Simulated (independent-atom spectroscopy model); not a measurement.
**Angle-resolved photoemission from 2.3 nm CeO₂ on GaN**

Model calculation of the angle-resolved photoelectron peak ratio of a uniform film on a substrate, with effective attenuation lengths from TPP-2M inelastic mean free paths (nominal band gaps) corrected for elastic scattering by the single-scattering albedo, Dirac-Hartree-Slater cross sections, magic-angle geometry in the dipole approximation. Angles are from the surface normal. Film CeO₂ (6.72 g/cm³) on GaN (6.15 g/cm³), photon energy 1486.7 eV, peaks Ce 3d5/2 (film) and Ga 2p3/2 (substrate).

Attenuation lengths: 0.980 nm for the film peak in the film, 0.690 nm for the substrate peak in the film and 0.707 nm in the substrate.

The ratio is R = R∞·[1 − exp(−d/(L_f cos θ))]/exp(−d/(L_s cos θ)), with L_f and L_s the first two lengths and R∞ = 1.029 the ratio of the bulk signals, which holds the third.

| emission angle (°) | film/substrate ratio |
| --- | --- |
| 0 | 26.1 |
| 10 | 27.6 |
| 20 | 32.8 |
| 30 | 45.1 |
| 40 | 76.1 |
| 45 | 111 |
| 50 | 179 |
